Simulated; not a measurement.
Relaxed SnSe (rock salt):

```
SnSe
1.0
    0.00000     6.06088     6.06088
    3.03044     3.03044     6.06088
    3.03044     3.03044     0.00000
Sn Se
2 2
Direct
  0.00000   0.50000   0.50000
  0.50000   0.50000   0.50000
  0.00000   0.00000   0.00000
  0.50000   0.00000   0.00000
```

A phonon eigenvector at X = (0.5, 0.5, 0.0) is frozen into this cell: atom i moves by Q times the vector below, so Q is the largest atomic displacement, in Å. The cell is held. It is one choice among 2 degenerate patterns. (q is in reciprocal vectors of the primitive cell; the cell shown is doubled to hold the pattern.)

```json
[
 {"atom": "Sn1", "x": "0.000", "y": "1.000", "z": "0.000"},
 {"atom": "Sn2", "x": "0.000", "y": "-1.000", "z": "0.000"},
 {"atom": "Se3", "x": "0.000", "y": "0.375", "z": "0.000"},
 {"atom": "Se4", "x": "0.000", "y": "-0.375", "z": "0.000"}
]
```

These are PBE (plane waves to 420 eV, PAW, scalar-relativistic) values and carry that method's errors. k mesh 9×9×9 (Γ-centred), Fermi-Dirac smearing 0.05 eV. The energy includes the smearing's −TS. With partly filled bands, energies and forces of such displacements shift with the k mesh and the smearing. At this level the bands of SnSe touch or barely overlap. SnSe was relaxed with its symmetry unable to fall. The relaxation of SnSe began in P3_121 and ended in this group. This is one of several known forms of SnSe; the measured ambient cells at hand have space group No. 62. ΔE is measured from the undisplaced structure. The last digit holds for this mesh only.

```tsv
Q (Å)	ΔE (meV/cell)
-0.180	35.50
-0.150	withheld
-0.120	10.39
-0.090	4.77
-0.060	1.78
-0.030	0.39
0.000	0.00
0.030	0.39
0.060	1.78
0.090	4.77
0.120	10.39
0.150	withheld
0.180	35.50
```

### Question
Fit an even polynomial form (powers 2, 4) to the given rows and predict ΔE at Q = -0.150.

### Answer
Least squares on the 11 given rows: ΔE = (421.1)·Q² + (20820)·Q⁴, in meV/cell with Q in Å; root-mean-square residual 0.006 meV/cell. At -0.150 the fit gives 20.01 meV/cell; the calculation gives 20.03 meV/cell, so the interpolation is off by -0.02 (-0.1 %). The quadratic term alone would give 9.47 meV/cell.

(For displaced atoms, the force is minus the slope of the energy, and its curvature is a force constant, which sets phonon frequencies.)
